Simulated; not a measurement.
Relaxed TiPbO3 (tetragonal-perovskite type, space group P4mm):

```xyz
10
Lattice="7.6781 0.0000 0.0000 3.8391 3.8391 0.0000 0.0000 0.0000 4.7815" Properties=species:S:1:pos:R:3 pbc="T T T"
Ti     9.5976     1.9195     2.3002
Ti     5.7586     1.9195     2.3002
Pb     0.0000     0.0000     0.1916
Pb     3.8391     0.0000     0.1916
O      9.5976     1.9195     4.0402
O      5.7586     1.9195     4.0402
O      1.9195     0.0000     1.7689
O      5.7586     0.0000     1.7689
O      7.6781     1.9195     1.7689
O      3.8391     1.9195     1.7689
```

The atoms are displaced by Q × the pattern below (from a DFPT mode at M = (0.5, 0.5, 0.0), largest move 1; Q in Å), at fixed cell. (q is in reciprocal vectors of the primitive cell; the cell shown is doubled to hold the pattern.)

```tsv
atom	x	y	z
Ti1	0.000	0.000	0.956
Ti2	0.000	0.000	-0.956
O5	0.000	0.000	1.000
O6	0.000	0.000	-1.000
O7	0.000	0.208	0.000
O8	0.000	-0.208	0.000
O9	0.208	0.000	0.000
O10	-0.208	0.000	0.000
```

Atoms not listed stay in place.

These are PBE (plane waves to 420 eV, PAW, scalar-relativistic) values and carry that method's errors. k mesh 9×9×7 (Γ-centred), Fermi-Dirac smearing 0.05 eV. The energy includes the smearing's −TS. Spin-orbit coupling is left out, though Pb is heavy. TiPbO3 is run without spin polarisation. TiPbO3 was relaxed with its symmetry unable to fall. The zero of ΔE is the undisplaced structure.

Question: Predict the ΔE (eV/cell) at Q (Å) = -0.100, -0.083, -0.033, -0.017, 0.033, 0.067.

Answer: 
```
Q (Å)   ΔE (eV/cell)
------  ------------
-0.100        0.1419
-0.083        0.0985
-0.033        0.0158
-0.017        0.0039
0.033         0.0158
0.067         0.0631
```

(A displaced cell: forces are minus the slopes of the energy, force constants its curvatures, and phonons follow from these.)
